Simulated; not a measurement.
CaB6 (Pm-3m), relaxed and computed with several functionals (plane waves, PAW).

```tsv
functional	a (Å)	ΔH_f (eV/atom)
PBEsol	(withheld)	(withheld)
PBE	4.148	-0.41
r²SCAN	4.137	-0.48
```

Problem. What belongs in the gaps?

Solution. 
- PBEsol, a (Å): 4.127
- PBEsol, ΔH_f (eV/atom): -0.39

All cells were relaxed under the symmetry of their starts (and spin orders); stability against distortions was not tested throughout.

Potentials: the later of the program's two PAW sets.

The program is a plane-wave DFT code.

Formation energies count from the lowest solids of the elements computed at the same level, not from gases.
